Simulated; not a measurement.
With LDA in a plane-wave PAW code, BeO in the hexagonal phase (P6_3mc; Be on 2a, Be on 2b, O on 2a, O on 2b) relaxes to a = 2.661 Å, c = 8.670 Å. Be on 2a has 4 nearest neighbours from 1.63 Å (tetrahedral); Be on 2b has 4 nearest neighbours from 1.63 Å (tetrahedral); O on 2a has 4 nearest neighbours from 1.63 Å (tetrahedral); O on 2b has 4 nearest neighbours from 1.63 Å (tetrahedral). Its formation energy from the elements is -2.94 eV/atom, with no fitted shifts.

The Kohn–Sham gap is 7.68 eV (indirect). The valence maximum lies at Γ and the conduction minimum at M (3 equivalent valleys). The electron mass is 0.48, 0.65, 0.69 mₑ (principal values). The hole mass is 3.1 along x (mₑ).

An equation-of-state fit gives a bulk modulus of 232 GPa. The relaxed-ion elastic constants in GPa are C11 = 465, C12 = 141, C13 = 88.3, C33 = 520, C44 = 143. The elastic constants imply a Debye temperature near 1270 K. Perturbation theory gives ε∞ = 3.10 (xx = yy), 3.13 (zz). Letting the ions move raises it to ε0 = 6.67 (xx = yy), 7.02 (zz). Born charges are Be +1.77 to +1.80, O -1.79 to -1.78 e. The phonon dispersion is stable (no imaginary branch). Without the LO–TO term the highest mode at Γ lies at 1038 cm⁻¹.

A made-up cell: these elements were put on the sites of a structure type. Its sites differ from those of the usual phase in this space group: another stacking or structure type. The cell was relaxed with LDA under the symmetry of its start. The references are the lowest solids computed at this level, not always the standard phases (solids in place of the gases).

Potentials: the later of the program's two PAW sets.
